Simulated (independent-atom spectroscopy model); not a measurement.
X-ray reflectivity of Zr / SrTiO₃

Model calculation of the specular X-ray reflectivity by Parratt recursion with Névot-Croce roughness and Henke factors; no beam divergence or background; θ is the grazing angle of incidence, not 2θ. Photon energy 8047.8 eV; layers from the top.

| layer | density (g/cm³) | thickness (nm) | roughness of its top (nm) |
| --- | --- | --- | --- |
| Zr | 6.14 | 10.4 | 0.78 |
| SrTiO₃ | 5.12 | substrate | 0.91 |

(θ (°), log₁₀ R): (0.100, -0.02), (0.150, -0.03), (0.200, -0.04), (0.250, -0.06), (0.300, -0.12), (0.350, -0.55), (0.400, -0.97), (0.450, -1.41), (0.500, -1.83), (0.550, -2.12), (0.600, -2.27), (0.650, -2.38), (0.700, -2.51), (0.750, -2.68), (0.800, -2.90), (0.850, -3.14), (0.900, -3.35), (0.950, -3.49), (1.000, -3.57), (1.050, -3.65), (1.100, -3.76), (1.150, -3.91), (1.200, -4.09), (1.250, -4.29), (1.300, -4.48), (1.350, -4.61), (1.400, -4.70), (1.450, -4.79), (1.500, -4.89), (1.550, -5.03), (1.600, -5.20), (1.650, -5.39), (1.700, -5.57), (1.750, -5.72), (1.800, -5.84), (1.850, -5.94), (1.900, -6.06), (1.950, -6.20), (2.000, -6.37), (2.050, -6.55)

The reflectivity stays below one half from 0.35° on. Away from its ends the grid shows no minima deeper than 0.02 in log₁₀ R, and log₁₀ R is -6.6 at 2.05°.
